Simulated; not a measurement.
A starting guess for NiGe:

```
CELL_PARAMETERS angstrom
      5.38100     0.00000     0.00000
      0.00000     3.42800     0.00000
      0.00000     0.00000     5.81100
ATOMIC_POSITIONS crystal
  Ni 0.99500 0.75000 0.19000
  Ni 0.00500 0.25000 0.81000
  Ni 0.50500 0.25000 0.69000
  Ni 0.49500 0.75000 0.31000
  Ge 0.81200 0.75000 0.58300
  Ge 0.18800 0.25000 0.41700
  Ge 0.68800 0.25000 0.08300
  Ge 0.31200 0.75000 0.91700
```

Spin-polarised; directions of the starting spins, atom by atom: ↑ ↑ ↑ ↑ 0 0 0 0.

Question: What pressure and largest force component does r²SCAN in a plane-wave PAW code find here?

Answer: -1.7 GPa and 0.08 eV/Å.

Question: Cell and atoms are relaxed under the start's symmetry. What changes?

Answer: The volume shrinks by 0.9 % and the energy changes by -4 meV/atom; space group Pnma. Structure at the end of this first relaxation, on a coarse k-mesh:
```
CELL_PARAMETERS angstrom
      5.27168     0.00000     0.00000
      0.00000     3.46969     0.00000
      0.00000     0.00000     5.81001
ATOMIC_POSITIONS crystal
  Ni 0.99467 0.75000 0.19291
  Ni 0.00533 0.25000 0.80709
  Ni 0.50533 0.25000 0.69291
  Ni 0.49467 0.75000 0.30709
  Ge 0.81002 0.75000 0.58686
  Ge 0.18998 0.25000 0.41314
  Ge 0.68998 0.25000 0.08686
  Ge 0.31002 0.75000 0.91314
```

The r²SCAN relaxation kept the symmetry of its start. The workflow began spin-polarised and lost its moments.

Potentials: the later of the program's two PAW sets.
